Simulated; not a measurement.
Unnamed-code input:

Unnamed-code input:
```yaml
crystal:
  lattice:
    - [0.0, 3.8946552986, 3.8946552986]
    - [3.8946552986, 0.0, 3.8946552986]
    - [3.8946552986, 3.8946552986, 0.0]
  atoms:
    - { symbol: Si, position: [0.125, 0.125, 0.125] }
    - { symbol: Si, position: [0.625, 0.125, 0.125] }
    - { symbol: Si, position: [0.125, 0.625, 0.125] }
    - { symbol: Si, position: [0.125, 0.125, 0.625] }
    - { symbol: Si, position: [0.75, 0.75, 0.75] }
    - { symbol: Si, position: [0.5, 0.5, 0.5] }
    - { symbol: N, position: [0.3675419295, 0.3675419295, 0.3675419295] }
    - { symbol: N, position: [0.8973742114, 0.3675419295, 0.3675419295] }
    - { symbol: N, position: [0.3675419295, 0.8973742114, 0.3675419295] }
    - { symbol: N, position: [0.3675419295, 0.3675419295, 0.8973742114] }
    - { symbol: N, position: [0.8824580705, 0.8824580705, 0.8824580705] }
    - { symbol: N, position: [0.3526257886, 0.8824580705, 0.8824580705] }
    - { symbol: N, position: [0.8824580705, 0.3526257886, 0.8824580705] }
    - { symbol: N, position: [0.8824580705, 0.8824580705, 0.3526257886] }
kpoints:
  mp_grid: { grid: [6, 6, 6] }
basis: { xc_grid: 2 }
hamiltonian:
  xc: pbe
  pseudopotentials: { kind: paw }
scf:
  occupations: { method: gaussian, width: 0.01 }
relax:
  f_tol: 0.002
  max_steps: 60
  cell: { stress_tol: 0.03 }
output: { eigenvalues: true }
```

Output (shortened):

```
Relaxation: its limit of steps is 60 (relax.max_steps)
Pseudopotentials: kind: paw
Pseudopotential: Si, paw, valence charge 4
Pseudopotential: N, paw, valence charge 5
Functional definition: PBE
Crystal: 14 atoms, lattice volume = 118.151 Å³
Basis set: ecut = 420 eV, 2277 PW (Γ), exchange–correlation on 80×80×80 points (8 copies of the dense FFT grid, shifted against one another)
Bands: 46, of which v1, the nominal top of the filled ones, is band 32 counted from 1 (31 counted from 0)
Symmetry: 48 space group operations
Space group: Fd-3m (ITA 227), of the structure as read, at distance tolerance 4.9e-5 Å
k-points: 16 of 216
Initial wavefunctions: pseudopotential atomic-orbital guess
Eigensolver: davidson
Functional: x = pbe(κ = 0.804, μ = 0.2195149727645171), c = pbe(β = 0.06672455060314922)
SCF iter   1: F=—  HF=-6899.814159 eV  |F-HF|=—  |Δ(HF+E_count)|=         —  Δρ=4.05e-3  dr2=3.39e-2  ethr=1.77e-3  ⟨swp⟩=9.8  Hψ=4067  notcnv=0  defer=19
all-band conjugate gradients solve this SCF's bands
preconditioner: auto → Resta (q_TF=auto, 2.463 Å⁻¹)
SCF iter   2: F=—  HF=-6899.801228 eV  |F-HF|=—  |Δ(HF+E_count)|=   1.29e-2  Δρ=1.66e-3  dr2=5.35e-3  ethr=5.30e-5  ⟨swp⟩=3.1  Hψ=1278  notcnv=0  defer=130
SCF iter   3: F=—  HF=-6899.800707 eV  |F-HF|=—  |Δ(HF+E_count)|=   5.22e-4  Δρ=4.58e-4  dr2=1.45e-4  ethr=8.35e-6  ⟨swp⟩=2.9  Hψ=1154  notcnv=0  defer=130
SCF iter   4: F=—  HF=-6899.800771 eV  |F-HF|=—  |Δ(HF+E_count)|=   6.41e-5  Δρ=1.59e-4  dr2=1.80e-5  ethr=2.26e-7  ⟨swp⟩=2.8  Hψ=1155  notcnv=0  defer=130
SCF iter   5: F=—  HF=-6899.800697 eV  |F-HF|=—  |Δ(HF+E_count)|=   7.42e-5  Δρ=1.88e-5  dr2=3.00e-7  ethr=2.81e-8  ⟨swp⟩=2.4  Hψ=1145  notcnv=0  defer=130
SCF iter   6: F=-6899.800697 eV  HF=-6899.800697 eV  |F-HF|=9.33e-10  |Δ(HF+E_count)|=   2.63e-7  Δρ=4.21e-6  dr2=1.86e-8  ethr=1.56e-10  ⟨swp⟩=13.4  Hψ=3886  notcnv=0
SCF 1 converged in 6 iterations: F = -6899.800697 eV  dr2 = 1.86e-8
relax step   1: F+E_penalty+E_count = -6899.80069687 eV  Δ(F+E_penalty+E_count) = +0.000e0 eV  max|allowed force component| = 1.005e-5 eV/Å  Δτ_max = 0.0000 Å  P = -0.004 GPa  Ω = 118.151 Å³  (6 SCF iters, dr2 threshold 1.00e-7 eV, accepted)
Crystal: 14 atoms, lattice volume = 118.151 Å³
Initial density: handed on by an earlier stage of this run
Initial wavefunctions: pseudopotential atomic-orbital guess (no wavefunctions were taken with the density)
iter 1 solved again at ethr=1.81e-7 eV; its pass at ethr=3.10e-3 eV (dr2=1.16e-4 eV) is discarded
SCF iter   1: F=—  HF=-6899.800778 eV  |F-HF|=—  |Δ(HF+E_count)|=         —  Δρ=5.26e-6  dr2=2.94e-8  ethr=1.81e-7  ⟨swp⟩=5.9  Hψ=6533  notcnv=0
preconditioner: auto → Resta (q_TF=auto, 2.463 Å⁻¹)
SCF iter   2: F=—  HF=-6899.800697 eV  |F-HF|=—  |Δ(HF+E_count)|=   8.06e-5  Δρ=2.72e-6  dr2=5.70e-9  ethr=4.59e-11  ⟨swp⟩=3.1  Hψ=1605  notcnv=0
SCF iter   3: F=—  HF=-6899.800697 eV  |F-HF|=—  |Δ(HF+E_count)|=   1.88e-9  Δρ=1.46e-6  dr2=1.99e-9  ethr=8.91e-12  ⟨swp⟩=1.2  Hψ=799  notcnv=0
SCF iter   4: F=—  HF=-6899.800697 eV  |F-HF|=—  |Δ(HF+E_count)|=   1.68e-9  Δρ=3.90e-7  dr2=1.62e-10  ethr=3.11e-12  ⟨swp⟩=2.2  Hψ=1179  notcnv=0
SCF iter   5: F=-6899.800697 eV  HF=-6899.800697 eV  |F-HF|=1.82e-12  |Δ(HF+E_count)|=  2.36e-11  Δρ=1.02e-7  dr2=8.47e-12  ethr=1.00e-12  ⟨swp⟩=5.7  Hψ=2582  notcnv=0
SCF 2 converged in 5 iterations: F = -6899.800697 eV  dr2 = 8.47e-12
relax step   2: F+E_penalty+E_count = -6899.80069688 eV  Δ(F+E_penalty+E_count) = -5.475e-9 eV  max|allowed force component| = 1.434e-5 eV/Å  Δτ_max = 0.0000 Å  P = -0.004 GPa  Ω = 118.151 Å³  stress off target by 3.87e-3 GPa  SCF on the basis re-selected at this cell (its energy is not comparable with the rows above)  (5 SCF iters)
basis re-selected at this cell: Δ(F+E_penalty+E_count) = -5.475e-9 eV, ΔP = +0.000 GPa vs the last step
the relaxation is at rest under the 48 symmetry operations that the run kept from its start: a minimum is not shown …
SCF converged after 5 iterations
Stability not checked (too_few_readings)
Free energy (F): -6899.800697 eV
Harris-Foulkes:  -6899.800697 eV  (|F-HF|=1.82e-12)
Internal energy: -6899.800697 eV  (E = F + TS)
E sigma→0 (E₀):  -6899.800697 eV
Fermi energy:    12.639923 eV
--- Per-component energies (eV) ---
  E_band       = 270.730212
  E_kinetic    = 1360.217006
  E_local      = -1484.101726  (includes V_loc(G=0)·N_el)
  E_nonlocal   = 501.646608
  E_hartree    = 491.982016
  E_xc         = -831.420251
  E_vxc        = -919.174963  (∫ρ·V_xc dr)
  E_paw        = -4098.093212  (= ΣΔE_a)
  E_vpaw       = -171.821499  (= ΣTr[D̂ρ^β])
  E_aug_tail   = 0.000852  (compensation charges beyond the density's cutoff)
  E_ewald      = -2840.031990
  E_smearing   =  0.000000  (= −TS)
  E_closure    = 0.000000  (closes the sum)
  Σ components = -6899.800697   (vs F -6899.800697, Δ=0.00e0)
  [band-id]    e_kinetic+e_local+e_nonlocal+2·e_hartree+e_vxc+e_vpaw+e_augmentation_tail = 270.730310   (vs E_band 270.730212, Δ=9.83e-5)
--- Forces (eV/Å), atoms counted from 1 ---
  atom   1  Si     0.00000000     0.00000000     0.00000000
  atom   2  Si     0.00000000     0.00000000     0.00000000
  atom   3  Si     0.00000000     0.00000000     0.00000000
  atom   4  Si     0.00000000     0.00000000     0.00000000
  atom   5  Si     0.00000000     0.00000000     0.00000000
  atom   6  Si     0.00000000     0.00000000     0.00000000
  atom   7  N      0.00001434     0.00001434     0.00001434
  atom   8  N      0.00001434    -0.00001434    -0.00001434
  atom   9  N     -0.00001434     0.00001434    -0.00001434
  atom  10  N     -0.00001434    -0.00001434     0.00001434
  atom  11  N     -0.00001434    -0.00001434    -0.00001434
  atom  12  N     -0.00001434     0.00001434     0.00001434
  atom  13  N      0.00001434    -0.00001434     0.00001434
  atom  14  N      0.00001434     0.00001434    -0.00001434
  max |Σ_I F_I| component: 4.90e-17 eV/Å
--- Stress (GPa, compression-positive) ---
       -0.003872       0.000000       0.000000
        0.000000      -0.003872       0.000000
        0.000000       0.000000      -0.003872
  P = ⅓ Tr σ = -0.0039 GPa (-0.039 kbar)
  The stress holds the Pulay correction. Without it, at fixed plane waves, as pw.x and ABINIT print it: P = -0.6326 GPa
  The stress includes an estimate of the error left by incomplete SCF convergence (largest component  0.0000 GPa; it does not cover the PAW one-centre terms).
--- Band table (eV; the first three rows and the last of 16) ---
  k-point 0: bands = ["-7.7859", "-4.5159", "-3.5965", "-3.5965", "-3.5965", "-2.6385", "-2.6385", "-2.6385", "0.5188", "1.5453", "2.1145", "2.1145", "2.1145", "3.7997", "3.7997", "6.8050", "6.8050", "6.8050", "8.6477", "8.6477", "8.6477", "9.0974", "9.0974", "9.0974", "10.1927", "10.1927", "10.8121", "10.8121", "10.8121", "10.9279", "10.9279", "10.9279", "14.3109", "14.3109", "14.3109", "15.8413", "16.9106", "17.7434", "18.4778", "18.4778", "18.7430", "18.7430", "18.7430", "20.5252", "20.5252", "20.5252"]
  k-point 1: bands = ["-7.6386", "-4.6913", "-3.9163", "-3.5696", "-3.5696", "-2.7500", "-2.7410", "-2.7410", "0.8840", "1.8507", "2.3145", "2.3145", "2.6927", "4.0544", "4.0544", "6.3164", "6.7355", "6.7355", "8.2516", "8.2516", "8.5405", "8.7311", "9.0043", "9.0043", "9.9360", "9.9360", "10.1911", "10.5777", "10.5777", "10.6740", "10.8867", "10.8867", "14.7025", "14.8142", "14.8142", "16.3469", "17.2978", "18.1967", "18.9075", "18.9075", "19.0282", "19.1829", "19.1829", "20.0444", "20.7759", "20.7759"]
  k-point 2: bands = ["-7.2199", "-5.4164", "-4.0844", "-3.4815", "-3.4815", "-3.0312", "-2.9732", "-2.9732", "1.6178", "2.5321", "2.8580", "2.8580", "4.0490", "4.4674", "4.4674", "5.5300", "6.5199", "6.5199", "7.2868", "7.8764", "7.8764", "8.5214", "8.5214", "8.5693", "8.9396", "9.2419", "9.2419", "10.3598", "10.4517", "10.4517", "10.7542", "10.7542", "15.4149", "15.8599", "15.8599", "17.4678", "17.6275", "18.6602", "18.6602", "18.8571", "19.7065", "20.0676", "20.4325", "20.4325", "21.0189", "21.0189"]
  k-point 15: bands = ["-6.0822", "-6.0822", "-4.7870", "-4.7870", "-3.3141", "-3.3141", "-2.6101", "-2.6101", "3.1904", "3.1904", "3.9294", "3.9294", "4.8239", "4.8239", "5.5193", "5.5193", "5.7880", "5.7880", "6.6403", "6.6403", "7.2985", "7.2985", "7.6094", "7.6094", "8.8945", "8.8945", "9.2462", "9.2462", "9.7654", "9.7654", "10.3671", "10.3671", "17.6326", "17.6326", "18.0174", "18.0174", "18.8440", "18.8440", "19.7002", "19.7002", "20.5617", "20.5617", "20.7561", "20.7561", "21.7168", "21.7168"]
  band table: 46 of 46 bands, residual norms ≤ 1.0e-3 eV
--- Relaxed structure (1 steps of the walk, 1 accepted, 1 SCFs on fresh bases) ---
  F+E_penalty+E_count = -6899.80069688 eV   max|allowed force component| = 1.434e-5 eV/Å   (the final SCF, on the basis selected at the relaxed cell)
to start a new deck from the relaxed geometry:
  cell:  # Å, volume = 118.1509 Å³
    - [0.0, 3.8946552986, 3.8946552986]
    - [3.8946552986, 0.0, 3.8946552986]
    - [3.8946552986, 3.8946552986, 0.0]
  atoms:
    - { symbol: Si, position: [0.125, 0.125, 0.125] }
    - { symbol: Si, position: [0.625, 0.125, 0.125] }
    - { symbol: Si, position: [0.125, 0.625, 0.125] }
    - { symbol: Si, position: [0.125, 0.125, 0.625] }
    - { symbol: Si, position: [0.75, 0.75, 0.75] }
    - { symbol: Si, position: [0.5, 0.5, 0.5] }
    - { symbol: N, position: [0.367541929525, 0.367541929525, 0.367541929525] }
    - { symbol: N, position: [0.8973742114250001, 0.367541929525, 0.367541929525] }
    - { symbol: N, position: [0.367541929525, 0.8973742114250001, 0.367541929525] }
    - { symbol: N, position: [0.367541929525, 0.367541929525, 0.8973742114250001] }
    - { symbol: N, position: [0.882458070475, 0.882458070475, 0.882458070475] }
    - { symbol: N, position: [0.35262578857500015, 0.882458070475, 0.8824580704749999] }
    - { symbol: N, position: [0.882458070475, 0.35262578857500015, 0.8824580704749999] }
    - { symbol: N, position: [0.882458070475, 0.882458070475, 0.35262578857500015] }
```

Cost: around 13 core-seconds (rough) on shared cores.

The cell was relaxed with PBE under the symmetry of its start.

Potentials: the later of the program's two PAW sets.

The unnamed code is a plane-wave DFT program.
